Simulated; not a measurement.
Here is the system:

Al2HgSe4:
```
CELL_PARAMETERS angstrom
     -2.86485     2.86485     5.38746
      2.86485    -2.86485     5.38746
      2.86485     2.86485    -5.38746
ATOMIC_POSITIONS crystal
  Al 0.25000 0.75000 0.50000
  Al 0.50000 0.50000 0.00000
  Hg 0.00000 0.00000 0.00000
  Se 0.12065 0.58266 0.98355
  Se 0.41734 0.40088 0.53799
  Se 0.59912 0.13711 0.01645
  Se 0.86289 0.87935 0.46201
```

This is the PBEsol-relaxed structure. Tensor components refer to the Cartesian frame of this cell.

Task: All from the unnamed program at the PBEsol level (PAW), unless another level is named. Give the Hill bulk and shear moduli.

Result: 36.6 and 20.3 GPa.

Task: Give the elastic constants (relaxed ions, GPa).

Result: C11 = 53.3, C12 = 23.9, C13 = 30.6, C33 = 53.7, C44 = 29.7, C66 = 26.0, C16 = -0.6.

Task: And the piezoelectric stress constants (proper, relaxed ions, C/m²)?

Result: e14 = e25 = 0.22, e15 = 0.10, e24 = -0.10, e31 = 0.04, e32 = -0.04, e36 = 0.18.

Space group I-4. The first step of the workflow began from a Materials Project structure, measured or hypothetical; the Crystallography Open Database files this formula in space group No. 82, but the cells were not matched. Its standing as an ambient phase is unchecked. The PBEsol relaxation kept the symmetry of its start; whether a distortion lowers the energy is not shown. Scalar-relativistic: spin–orbit coupling is off unless named, which matters more the heavier the elements.

Potentials: the later of the program's two PAW sets.
